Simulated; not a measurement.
Input:

Input:
```yaml
crystal:
  lattice:
    - [-2.1342486593, 2.6762146008, 4.4858271881]
    - [2.1342486593, -2.6762146008, 4.4858271881]
    - [2.1342486593, 2.6762146008, -4.4858271881]
  atoms:
    - { symbol: Ca, position: [0.3059989306, 0.8059989306, 0.5] }
    - { symbol: Ca, position: [0.6940010694, 0.1940010694, 0.5] }
    - { symbol: Ga, position: [0.0, 0.0, 0.0] }
    - { symbol: Cu, position: [0.747487365, 0.5, 0.247487365] }
    - { symbol: Cu, position: [0.252512635, 0.5, 0.752512635] }
kpoints:
  mp_grid: { grid: [12, 12, 12] }
  band_path:
    path:
      - [[0.0, 0.0, 0.0], [0.5, 0.5, -0.5], [0.3065906869, 0.6934093131, -0.3065906869]]  # Γ-X-F_2
      - [[-0.3065906869, 0.3065906869, 0.3065906869], [0.0, 0.0, 0.0], [0.3389809017, -0.3389809017, 0.3389809017]]  # Σ_0-Γ-Y_0
      - [[0.6610190983, 0.3389809017, -0.3389809017], [0.5, 0.5, -0.5]]  # U_0-X
      - [[0.0, 0.0, 0.0], [0.0, 0.5, 0.0], [0.25, 0.25, 0.25], [0.5, 0.0, 0.0], [0.0, 0.0, 0.0], [0.0, 0.0, 0.5], [0.25, 0.25, 0.25]]  # Γ-R-W-S-Γ-T-W
    npoints: 10
hamiltonian:
  xc: r2scan
  pseudopotentials: { kind: paw }
scf:
  n_extra_bands: 10
  convergence: { dr2_threshold: 0.0000000001 }
  occupations: { method: gaussian, width: 0.1 }
checkpoint: { write: metal.run }
output:
  forces: true
  stress: true
  eigenvalues: true
  cutoff_correction: 700 eV
  dos:
    e_range: [-15.0, 12.0]
    de: 0.05
    nscf_kmesh: { grid: [19, 19, 19] }
    projected: { site_lists: { cell: [Ca, Cu, Ga] } }
```

Output (shortened):

```
Pseudopotential: Ca, paw, valence charge 10
Pseudopotential: Ga, paw, valence charge 13
Pseudopotential: Cu, paw, valence charge 19
Functional definition: r2SCAN
Crystal: 5 atoms, lattice volume = 102.487 Å³
Basis set: ecut = 500 eV, 2611 PW (Γ), exchange–correlation on 180×180×180 points (64 copies of the dense FFT grid, shifted against one another)
Bands: 46, of which v1, the nominal top of the filled ones, is band 36 counted from 1 (35 counted from 0)
Symmetry: 8 space group operations
Space group: Immm (ITA 71), of the structure as read, at distance tolerance 4.7e-5 Å
k-points: 280 of 1728
SCF iter   1: F=—  HF=-20697.579163 eV  |F-HF|=—  |Δ(HF+E_count)|=         —  Δρ=2.84e-2  dr2=6.58e-1  dr2_τ=1.03e-2  ethr=1.77e-3  ⟨swp⟩=8.5  Hψ=59865  notcnv=0  defer=104
preconditioner: auto → Kerker (q_TF=auto, 2.566 Å⁻¹)
SCF iter   2: F=—  HF=-20697.670494 eV  |F-HF|=—  |Δ(HF+E_count)|=   9.13e-2  Δρ=2.18e-2  dr2=2.56e-1  dr2_τ=3.61e-3  ethr=9.27e-4  ⟨swp⟩=2.0  Hψ=20305  notcnv=0  defer=1434
SCF iter   3: F=—  HF=-20697.599487 eV  |F-HF|=—  |Δ(HF+E_count)|=   7.10e-2  Δρ=6.83e-3  dr2=7.86e-2  dr2_τ=2.57e-4  ethr=3.61e-4  ⟨swp⟩=2.0  Hψ=16697  notcnv=0  defer=1434
SCF iter   4: F=—  HF=-20697.585358 eV  |F-HF|=—  |Δ(HF+E_count)|=   1.41e-2  Δρ=2.13e-3  dr2=9.73e-3  dr2_τ=1.27e-4  ethr=1.11e-4  ⟨swp⟩=1.7  Hψ=15548  notcnv=0  defer=1388
SCF iter   5: F=—  HF=-20697.584973 eV  |F-HF|=—  |Δ(HF+E_count)|=   3.85e-4  Δρ=1.95e-3  dr2=3.53e-3  dr2_τ=4.68e-5  ethr=1.37e-5  ⟨swp⟩=2.0  Hψ=16949  notcnv=0  defer=1388
SCF iter   6: F=—  HF=-20697.584864 eV  |F-HF|=—  |Δ(HF+E_count)|=   1.09e-4  Δρ=5.94e-4  dr2=7.00e-4  dr2_τ=4.98e-6  ethr=4.97e-6  ⟨swp⟩=2.0  Hψ=16948  notcnv=0  defer=1388
SCF iter   7: F=—  HF=-20697.584858 eV  |F-HF|=—  |Δ(HF+E_count)|=   5.95e-6  Δρ=3.18e-4  dr2=5.74e-5  dr2_τ=6.43e-7  ethr=9.85e-7  ⟨swp⟩=2.0  Hψ=15593  notcnv=0  defer=1388
SCF iter   8: F=—  HF=-20697.584881 eV  |F-HF|=—  |Δ(HF+E_count)|=   2.25e-5  Δρ=4.40e-5  dr2=2.89e-6  dr2_τ=4.94e-8  ethr=8.09e-8  ⟨swp⟩=2.0  Hψ=15394  notcnv=0  defer=1388
SCF iter  15: F=-20697.584849 eV  HF=-20697.584849 eV  |F-HF|=1.09e-11  |Δ(HF+E_count)|=  1.82e-11  Δρ=1.18e-7  dr2=2.24e-11  dr2_τ=2.27e-13  ethr=1.00e-12  ⟨swp⟩=4.0  Hψ=38490  notcnv=0
SCF 1 converged in 15 iterations: F = -20697.584849 eV  dr2 = 2.24e-11
NSCF: frozen V_eff on 114 k-points
NSCF: frozen V_eff on 1000 k-points
WARN: pass on a band path, mesh or list of k-points …
SCF converged after 15 iterations
Free energy (F): -20697.584849 eV
Harris-Foulkes:  -20697.584849 eV  (|F-HF|=1.09e-11)
Internal energy: -20697.573657 eV  (E = F + TS)
E sigma→0 (E₀):  -20697.579253 eV
Entropy (-TS):   -0.011192 eV (-2.238 meV/atom)
Estimated correction to a cutoff of 700 eV: -0.005427 eV
Fermi energy:    9.874175 eV
--- Per-component energies (eV) ---
  E_band       = -1319.279655
  E_kinetic    = 1271.458553
  E_local      = -14564.354206  (includes V_loc(G=0)·N_el)
  E_nonlocal   = 1339.009239
  E_hartree    = 6404.840534
  E_xc         = -502.662305
  E_vxc        = -696.570693  (∫ρ·V_xc dr)
  E_paw        = -7084.123167  (= ΣΔE_a)
  E_vpaw       = -1523.671485  (= ΣTr[D̂ρ^β])
  E_aug_tail   = 0.000256  (compensation charges beyond the density's cutoff)
  E_vtau       = 45.167759  (kinetic-family band-sum trace: ∫τ·v_τ [+ j·A + Jᵃ·Aᵃ] dr)
  E_ewald      = -7560.045945
  E_core_change = -1.696616  (= ΣΔE_core)
  E_smearing   = -0.011192  (= −TS)
  E_closure    =  0.000000  (closes the sum)
  Σ components = -20697.584849   (vs F -20697.584849, Δ=0.00e0)
  [band-id]    e_kinetic+e_local+e_nonlocal+2·e_hartree+e_vxc+e_vpaw+e_augmentation_tail+e_vtau = -1319.279508   (vs E_band -1319.279655, Δ=1.47e-4)
--- Forces (eV/Å), atoms counted from 1 ---
  atom   1  Ca     0.00000000     0.00000000    -0.00004385
  atom   2  Ca     0.00000000     0.00000000     0.00004385
  atom   3  Ga     0.00000000     0.00000000     0.00000000
  atom   4  Cu     0.00000000    -0.00048607     0.00000000
  atom   5  Cu     0.00000000     0.00048607     0.00000000
  max |Σ_I F_I| component: 0.0 eV/Å
--- Stress (GPa, compression-positive) ---
        0.000681       0.000000       0.000000
        0.000000       0.004078       0.000000
        0.000000       0.000000       0.002324
  P = ⅓ Tr σ = 0.0024 GPa (0.024 kbar)
--- Band table (eV; the first three rows and the last of 280) ---
  k-point 0: bands = ["-106.7105", "-106.7081", "-62.5585", "-62.5556", "-62.5314", "-62.5284", "-62.5085", "-62.4745", "-32.9864", "-32.9453", "-13.2547", "-13.1519", "-13.1488", "-13.0757", "-13.0583", "-13.0430", "-4.8426", "-4.8353", "-4.8106", "-4.8050", …
  k-point 1: bands = ["-106.7105", "-106.7081", "-62.5584", "-62.5556", "-62.5313", "-62.5285", "-62.5080", "-62.4751", "-32.9853", "-32.9463", "-13.2492", "-13.1520", "-13.1510", "-13.0819", "-13.0622", "-13.0410", "-4.8413", "-4.8361", "-4.8109", "-4.8048", …
  k-point 2: bands = ["-106.7103", "-106.7083", "-62.5583", "-62.5558", "-62.5312", "-62.5286", "-62.5063", "-62.4768", "-32.9821", "-32.9488", "-13.2379", "-13.1633", "-13.1445", "-13.1044", "-13.0649", "-13.0358", "-4.8384", "-4.8376", "-4.8117", "-4.8041", …
  k-point 279: bands = ["-106.7105", "-106.7081", "-62.5585", "-62.5556", "-62.5314", "-62.5284", "-62.5085", "-62.4745", "-32.9760", "-32.9555", "-13.2727", "-13.1731", "-13.1660", "-13.0604", "-13.0441", "-13.0304", "-4.8432", "-4.8349", "-4.8121", …
```

Cost: around 7 core-minutes (rough) on shared cores.

The workflow started from a Materials Project entry (that database holds measured and hypothetical structures alike); the Crystallography Open Database copy checked does not list it. Its standing as an ambient phase is unchecked. Symmetry was held in the r²SCAN relaxation; its stability against distortions is not shown here. No spin polarisation was allowed. Scalar-relativistic: spin–orbit coupling is off unless named, which matters more the heavier the elements.

Potentials: the later of the program's two PAW sets.

The program is a plane-wave DFT code.
